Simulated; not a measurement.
Cs$_{2}$O:
```
CELL_PARAMETERS angstrom
      2.05500     1.18646     6.92681
     -2.05500     1.18646     6.92681
      0.00000    -2.37291     6.92681
ATOMIC_POSITIONS crystal
  Cs 0.26076 0.26076 0.26076
  Cs 0.73924 0.73924 0.73924
  O  0.00000 0.00000 0.00000
```

Relaxed with PBEsol. Special points in fractions of this cell's reciprocal vectors: Γ (0.000, 0.000, 0.000); T (0.500, 0.500, 0.500); H2 (0.814, 0.186, 0.500); H0 (0.500, -0.186, 0.186); L (0.500, 0.000, 0.000); S0 (0.343, -0.343, 0.000); S2 (0.657, 0.000, 0.343); F (0.500, 0.000, 0.500).

Q: List the band energies nearest the valence-band maximum at these points for PBEsol in a plane-wave PAW code.

A: In eV from the valence-band maximum; about four levels below and three above (degenerate sets whole), none deeper than 8.9 eV; points with the same levels are listed once.

| k | below | above |
|---|---|---|
| Γ | -7.42 -7.42 -0.92 -0.59 -0.59 | 0.93 3.73 4.90 |
| T | -7.46 -7.46 -0.99 -0.58 -0.58 | 2.01 3.03 4.31 |
| H2 | -7.78 -0.35 -0.16 -0.12 | 3.18 3.27 3.55 |
| L | -7.63 -0.55 -0.25 0.00 | 3.02 3.03 4.15 |
| S0 | -7.77 -0.31 -0.19 -0.11 | 3.16 3.28 3.62 |
| F | -7.56 -0.61 -0.31 -0.11 | 2.30 2.85 3.19 |

Space group R-3m. Its axis ratio c/a = 5.06 departs by over 6 % from that of the usual cell of this phase: another minimum, or an error of the functional. The cell was relaxed with PBEsol under the symmetry of its start; its stability against distortions is not shown here. Scalar-relativistic: spin–orbit coupling is off unless named, which matters more the heavier the elements.

Potentials: the later of the program's two PAW sets.
